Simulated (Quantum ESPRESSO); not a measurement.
## Electric field gradients in La$_{2}$SOF$_{2}$ (changed cell)

```
CELL_PARAMETERS angstrom
      4.38540     0.00000     0.00000
      0.00000     4.38540     0.00000
      0.00000     0.00000     6.12275
ATOMIC_POSITIONS crystal
  La 0.50000 0.00000 0.73958
  La 0.00000 0.50000 0.26042
  S  0.00000 0.00000 0.50000
  O  0.50000 0.50000 0.50000
  F  0.50000 0.50000 0.00000
  F  0.00000 0.00000 0.00000
```
The cell was made here from a computed Materials Project entry: one of 2 O replaced by S, cell and atoms relaxed (PBE without dispersion, pw.x of a modified build of Quantum ESPRESSO, symmetry kept). The parent is LaOF in P4/nmm; whether this form has been observed was not checked. The swapped cell is a model, not a known phase. Stability against distortions was not tested. The run has no spin polarisation.

Convention: |Vzz| is the largest principal value, η_Q = (Vxx − Vyy)/Vzz, |C_Q| = |eQVzz/h|. Cores are frozen. Against all-electron runs on small test molecules, this scheme's |Vzz| missed by −3 % on S, −2 to +6 % on O, −6 to +4 % (−29 % in KF) on F. La had no test against all-electron runs. Spin–orbit coupling is left out, a limit on La.

Quadrupole moments taken as inputs (sizes, barn, from the tables of PySCF and pymatgen): ¹³⁹La 0.2, ³³S 0.0678, ¹⁷O 0.0256.

### Question
What do the calculations give at each independent site (field gradients by a PBE PAW density (pw.x of Quantum ESPRESSO, JTH datasets) with the all-electron reconstruction of Petrilli and co-workers, 30 Ha, k-mesh 6×6×4 through Γ)?

### Answer
```
site             site symmetry  Vzz (10²¹ V/m²)   η_Q   ∣C_Q∣ (MHz)
---------------  -------------  ---------------  ----  ------------
La (atoms 1, 2)            2mm            -6.18  0.21  29.9 (¹³⁹La)
S (atom 3)                -4m2             0.63  0.00    1.04 (³³S)
O (atom 4)                -4m2            -0.22  0.00    0.14 (¹⁷O)
F1 (atom 5)               -4m2            -1.23  0.00             –
F2 (atom 6)               -4m2            -1.09  0.00             –
```
